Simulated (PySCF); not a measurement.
A molecule has these computed properties:

```
Property                                                                                             Result
-----------------------------------------------------------------------------------------------  ----------
orbital gap (PBE/def2-TZVPD, PySCF; gas phase, geometry PBE0-D3(BJ)/def2-TZVP)                      4.74 eV
mean static polarisability (PBE/def2-TZVPD, PySCF; gas phase, geometry PBE0-D3(BJ)/def2-TZVP)    25.7 bohr³
highest occupied level (B3LYP/def2-TZVPD, PySCF; gas phase, geometry PBE0-D3(BJ)/def2-TZVP)        -8.71 eV
orbital gap (B3LYP/def2-TZVPD, PySCF; gas phase, geometry PBE0-D3(BJ)/def2-TZVP)                    6.64 eV
dipole moment (PBE/def2-TZVPD, PySCF; gas phase, geometry PBE0-D3(BJ)/def2-TZVP)                     4.09 D
mean static polarisability (B3LYP/def2-TZVPD, PySCF; gas phase, geometry PBE0-D3(BJ)/def2-TZVP)  23.1 bohr³
highest occupied level (PBE/def2-TZVPD, PySCF; gas phase, geometry PBE0-D3(BJ)/def2-TZVP)          -7.08 eV
dipole moment (B3LYP/def2-TZVPD, PySCF; gas phase, geometry PBE0-D3(BJ)/def2-TZVP)                   4.23 D
```

Which substance is it?
(A) CaCl (SMILES [Cl][Ca], multiplicity 2)
(B) CaO (SMILES [O]=[Ca])
(C) F4Nb+ (SMILES [F][Nb+]([F])([F])[F])
(D) CaF2 (SMILES [F][Ca][F])

D, CaF2 (SMILES [F][Ca][F]). The others differ: CaCl (SMILES [Cl][Ca], multiplicity 2) has mean static polarisability 135 bohr³ (B3LYP/def2-TZVPD, PySCF; gas phase, geometry PBE0-D3(BJ)/def2-TZVPD) and mean static polarisability 147 bohr³ (PBE/def2-TZVPD, PySCF; gas phase, geometry PBE0-D3(BJ)/def2-TZVPD); F4Nb+ (SMILES [F][Nb+]([F])([F])[F]) has highest occupied level -17.60 eV (PBE/def2-TZVPD, PySCF; gas phase, geometry PBE0-D3(BJ)/def2-SVP) and orbital gap 6.94 eV (PBE/def2-TZVPD, PySCF; gas phase, geometry PBE0-D3(BJ)/def2-SVP); CaO (SMILES [O]=[Ca]) has orbital gap 1.38 eV (PBE/def2-TZVPD, PySCF; gas phase, geometry PBE0-D3(BJ)/def2-TZVPD) and orbital gap 2.51 eV (B3LYP/def2-TZVPD, PySCF; gas phase, geometry PBE0-D3(BJ)/def2-TZVPD).
